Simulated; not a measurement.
CrCl₃ in space group C2/m (No. 12; Cr on 4g, Cl on 8j, Cl on 4i) at seven volumes, DFT-r²SCAN+D4 with PAW potentials, shape and atoms relaxed at each. One row is withheld.

| V (Å³/atom) | P (GPa) | gap on the k-mesh (eV) |
|---|---|---|
| 20.473 | 2.71 | 2.36 |
| 21.148 | 1.55 | 2.40 |
| 21.823 | 0.65 | 2.40 |
| 22.498 | 0.00 | 2.40 |
| 23.173 | -0.45 | 2.41 |
| 23.848 | -0.73 | 2.42 |
| 24.523 | ? | ? |

Problem. Fit the shown pressures and predict the withheld one.

Solution. P = (3/2)B₀(x^(7/2) − x^(5/2))[1 + (3/4)(B′ − 4)(x − 1)] with x = (V₀/V)^(2/3). Least squares on the six rows gives V₀ = 22.510 Å³/atom, B₀ = 17.8 GPa, B′ = 10.77. At V = 24.523, x = 0.9445 and P = -0.92 GPa. The run itself gave -0.88 GPa.

Problem. Do the same for the gap.

Solution. A parabola in y = ln(V/V₀) gives E_g = 2.41 + (0.2)y + (-2)y² eV; at y = 0.0857 that is 2.41 eV. The run gave 2.43 eV.

The workflow started from a Materials Project entry (that database holds measured and hypothetical structures alike); the Crystallography Open Database copy checked does not list it. COD files the formula under space group No. 153, so this cell is another polymorph or a model. Its standing as an ambient phase is unchecked. The cell was relaxed with r²SCAN+D4 under the symmetry of its start; its stability against distortions is not shown here. The final state is ferromagnetic, chosen from 2 collinear starts compared on coarse meshes (ties went to the first, and starts can fall back to one state), not a proven ground state. Other orbital occupations within this spin state were not tried. No Hubbard U is applied.

Potentials: the later of the program's two PAW sets.
